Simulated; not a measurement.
**Putting Mg into MnCl2**

Theory: DFT PBE+D3(BJ), scalar-relativistic, plane waves, PAW.

Settings: cutoff 420 eV, Γ-centred mesh 6×6×6 on the computed 3-atom cell, Gaussian smearing of 0.02 eV; collinear spin from starting moments 4.85 0.12 0.12 μB for the host; each changed cell takes a mesh and smearing chosen by its own gap and starts from the host's moments or customary ones, or runs without spin. Cells and atoms are relaxed to the nearest stationary point that keeps the symmetry of their start (forces under 0.02 to 0.04 eV/Å, stress under 0.1 to 0.2 GPa); energies are at zero smearing, without zero-point or thermal terms.

Relaxed host (gap on the mesh 1.58 eV):

```
CELL_PARAMETERS angstrom
1.83039 1.05677 5.81884
-1.83039 1.05677 5.81884
0.00000 -2.11355 5.81884
ATOMIC_POSITIONS crystal
Mn 0.00000 0.00000 0.00000
Cl 0.25373 0.25373 0.25373
Cl 0.74627 0.74627 0.74627
```

Cases: (1) 1 Mg in a 1×1×1 repeat of the cell, at (0.500 0.500 0.500) in fractions of that repeat, 2.60 Å from the nearest atom of the relaxed host; (2) 1 Mg in a 1×1×1 repeat of the cell, at (0.431 0.653 0.431) in fractions of that repeat, 2.18 Å from the nearest atom of the relaxed host.

The table gives the energy per Mg taken from Mg metal (negative: uptake is favourable), the mean voltage, the swelling and the final surroundings.

```tsv
case	formula	energy per Mg (eV)	mean voltage (V)	ΔV (%)	principal strains (%)	nearest host atoms of the first Mg	gap (eV)	moment (μB/cell)
1	MgMnCl2	0.78	-0.39	+37.5	+54.4 -5.6 -5.6	6 (Cl) from 3.58 Å	0	4.7
2	MgMnCl2	0.70	-0.35	+34.9	+53.9 -6.1 -6.7	1 (Cl) from 2.77 Å	0	4.7
```

Each ion keeps what symmetry its start has, so a lower place off a symmetric site can be missed, above all for H.

Voltages count 2 electrons per Mg and hold for the ions inside the host, not for its break-up into other phases.

Relaxed structure of case 2, the lowest per ion:

```yaml
crystal:
  lattice:
    - [2.09983, 0.77311, 8.97541]
    - [-1.34244, 0.77506, 8.77893]
    - [0.38038, -2.20506, 8.97541]
  atoms:
    - { symbol: Mn, position: [0.04386, 0.91411, 0.04386] }
    - { symbol: Cl, position: [0.34846, 0.13076, 0.34846] }
    - { symbol: Cl, position: [0.73915, 0.69232, 0.73915] }
    - { symbol: Mg, position: [0.29945, 0.91594, 0.29945] }
```

The cell holds one magnetic atom, so it can only be ferromagnetic; an antiferromagnetic order may lie lower. An atom lies near a switch of its D3 coefficient C6 between reference coordination numbers, so the dispersion energy changes steeply there and can make or shift the minimum. In MgMnCl2 a bond of the host changes by more than 0.6 Å or the volume by a third: the framework has rearranged or swollen or shrunk strongly, and the figure may no longer describe a topotactic step.

Cost: 3 runs of about 9.1 core-minutes in all, on AMD EPYC 9R45 (Zen 5) (shared hosts).